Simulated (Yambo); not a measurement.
Yambo input for AlPO4 (space group C222_1, No. 20) (a = 4.9970 Å, b = 4.9970 Å, c = 6.9466 Å, α = 90.00°, β = 90.00°, γ = 90.20°), on LDA (pw.x of Quantum ESPRESSO, ONCV potentials, scalar-relativistic) wavefunctions on a 4×4×2 mesh:

```
optics
chi
dipoles
kernel
FFTGvecs= 40 Ry
Chimod= "HARTREE"
NGsBlkXd= 3 Ry
% QpntsRXd
 1 | 1 |
%
% BndsRnXd
 1 | 133 |
%
GrFnTpXd= "R"
% EnRngeXd
 0.0 | 20.0 | eV
%
% DmRngeXd
 0.2 | 0.2 | eV
%
CGrdSpXd= 50
ETStpsXd= 161
% LongDrXd
 1.0 | 0.0 | 0.0 |
%
% XfnQP_E
 3.181 | 1.0 | 1.0 |
%
```

First lines of the file o-*.eps_q1_inv_rpa_dyson:

```
Absorption @ Q(1):   1.00000000     0.00000000     0.00000000    [q->0 direction]
#
# [ X ] Hartree size     :  115
# [GEN] GF Energies     : Slater exchange(X)+Perdew & Wang(C)+ user defined corrections @E
# [GEN] Green`s Function     : Retarded
#
# [GEN] Gauge     : Length
# [GEN] [r,Vnl] included     : yes
#
#    E[1] [eV]     Im(eps)     Re(eps)     Im(eps_o)     Re(eps_o)
#
     0.000000     0.48974E-15     1.971076     0.35961E-18     2.103210
     0.125000     0.182290E-3     1.971133     0.215992E-3     2.103278
     0.250000     0.364745E-3     1.971303     0.432180E-3     2.103480
     0.375000     0.547533E-3     1.971588     0.648763E-3     2.103817
     0.500000     0.730821E-3     1.971987     0.865938E-3     2.104290
     0.625000     0.914777E-3     1.972501     0.001084     2.104899
     0.750000     0.001100     1.973130     0.001303     2.105644
     0.875000     0.001285     1.973875     0.001523     2.106527
     1.000000     0.001472     1.974736     0.001745     2.107547
     1.125000     0.001661     1.975714     0.001968     2.108706
     1.250000     0.001851     1.976810     0.002193     2.110005
     1.375000     0.002042     1.978026     0.002420     2.111445
     1.500000     0.002236     1.979362     0.002649     2.113028
     1.625000     0.002432     1.980819     0.002881     2.114755
     1.750000     0.002630     1.982399     0.003116     2.116627
     1.875000     0.002830     1.984104     0.003353     2.118647
     2.000000     0.003033     1.985934     0.003594     2.120816
     2.125000     0.003240     1.987893     0.003839     2.123137
     2.250000     0.003449     1.989981     0.004087     2.125611
     2.375000     0.003662     1.992201     0.004339     2.128242
     2.500000     0.003879     1.994555     0.004596     2.131032
     2.625000     0.004099     1.997046     0.004857     2.133983
     2.750000     0.004324     1.999676     0.005124     2.137099
     2.875000     0.004553     2.002447     0.005396     2.140383
     3.000000     0.004788     2.005363     0.005673     2.143839
     3.125000     0.005027     2.008427     0.005957     2.147469
     3.250000     0.005272     2.011643     0.006247     2.151279
     3.375000     0.005523     2.015012     0.006544     2.155272
     3.500000     0.005780     2.018541     0.006849     2.159453
     3.625000     0.006044     2.022232     0.007161     2.163826
     3.750000     0.006314     2.026089     0.007482     2.168397
     3.875000     0.006593     2.030118     0.007811     2.173171
     4.000000     0.006879     2.034323     0.008150     2.178153
```
(The file goes on to the top of the energy range.) Convergence of the RPA response with its 4×4×2 mesh was not tested. The scissor comes from a G0W0 run whose convergence isn't established.

Geometry of the Materials Project entry, not relaxed at this level.
